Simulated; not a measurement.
In r²SCAN (plane waves, PAW), YCuO2 in the trigonal phase (R-3m; Y on 3b, Cu on 3a, O on 6c) relaxes to a = 3.533 Å, c = 17.000 Å. Y has 6 nearest neighbours from 2.28 Å (octahedral); Cu has 2 nearest neighbours from 1.81 Å (linear). Against the elements it lies at -2.58 eV/atom, with no fitted shifts.

The Kohn–Sham gap is 2.92 eV (indirect). The screened hybrid HSE06 puts the gap at 3.91 eV. Gap from r²SCAN with spin–orbit coupling: 2.89 eV. Electrons at the band edge weigh 0.37, 1.0, 1.2 mₑ (principal values). The hole mass is 1.4, 5.9, 7.3 mₑ (principal values).

The bulk modulus is 124 GPa. The relaxed-ion elastic constants in GPa are C11 = 192, C12 = 68.2, C13 = 93.4, C14 = -2.1, C33 = 288, C44 = 14.6. The elastic constants imply a Debye temperature near 365 K. Bader charges are Y +2.23, Cu +0.54, O -1.39 e.

The first step of the workflow began from a Materials Project structure, measured or hypothetical; the Crystallography Open Database copy checked does not list it. Whether it is the stable phase at ambient conditions was not checked. Symmetry was held in the r²SCAN relaxation; its stability against distortions is not shown here. The run is not spin-polarised. No Hubbard U is applied. The references are the lowest solids computed at this level, not always the standard phases (solids in place of the gases). Scalar-relativistic: spin–orbit coupling is off unless named, which matters more the heavier the elements.

Potentials: the later of the program's two PAW sets.
